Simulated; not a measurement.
# How far is this AlIn2N3 from the hull?

Theory: DFT PBE, scalar-relativistic, plane waves, PAW. All cells share a 420 eV cutoff and Γ-centred k meshes spaced at most about 0.3 Å⁻¹ (about 0.25 or finer for metals, 2π included). No spin polarisation.

Energies over the elements count from the elements' standard structures at the same level (N₂ as a molecule), with no fitted energy shifts.

Temperature and zero-point effects are left out.

The competitors are the elements and 5 reference phases of this chemical system (from databases or known types: Al2InN3, AlIn2N3, AlInN2, AlN, InN), relaxed at the same level; other known phases may be missing.

The candidate was reached from: random cell.

```
Al In N
1.0
     4.59661    0.00000    0.00000
     0.00000    4.59661    0.00000
     0.00000    0.00000    4.12785
Al In N
1 2 3
Cartesian
  2.2983 2.2983 2.0639
  2.2983 0.0000 0.0000
  0.0000 2.2983 0.0000
  2.2983 0.0000 2.0639
  0.0000 2.2983 2.0639
  2.2983 2.2983 0.0000
```

The lowest competing mixture at this composition:

```tsv
phase	space group	source	share of atoms	ΔE_f (eV/atom)
In	-	element	0.3333	-0.0017
N₂ gas	-	element	0.3333	0.000
AlN	P6_3mc (No. 186)	COD	0.3333	-1.368
```

The lowest database cell of In (-0.0017) lies slightly below the reference, hence the non-zero entry.

Question: What are the hull's energy here, the candidate's formation energy and its margin?

Answer: The hull lies at -0.457 eV/atom, the weighted sum of the last column. The candidate has 0.484 eV/atom, which is 0.94 eV/atom above it. The candidate matches no cell in the subsets of the Crystallography Open Database and the Materials Project at hand. Such a cell could exist only far from equilibrium.
